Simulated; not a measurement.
Input:

CoW:
```xyz
4
Lattice="1.3282 -4.7694 0.0000 1.3282 4.7694 0.0000 0.0000 0.0000 4.0383" Properties=species:S:1:pos:R:3 pbc="T T T"
W      1.3282    -1.4995     1.0096
Co     1.3282    -4.0732     1.0096
W      1.3282     1.4995     3.0287
Co     1.3282     4.0732     3.0287
```

This is the PBEsol-relaxed structure.

Task: All from PBEsol in a plane-wave PAW code, unless another level is named. Give the formation energy from the elements (no fitted shifts).

Result: 0.069 eV/atom.

Task: And the density of states at the Fermi level?

Result: 1.3 states/eV per atom (mean over ±0.08 eV).

Space group Cmcm. The start of the workflow was typed in or built on a structure type; neither database checked (COD, Materials Project) lists it. Its standing as an ambient phase is unchecked. Symmetry was held in the PBEsol relaxation; whether a distortion lowers the energy is not shown. The workflow began spin-polarised and lost its moments. The references are the lowest solids computed at this level, not always the standard phases. Spin–orbit coupling is left out wherever it is not named.

Potentials: the earlier of the program's two PAW sets. The files were generated under PBE; for other functionals the program regenerates the frozen cores, and for LDA and PBEsol the local potential too.
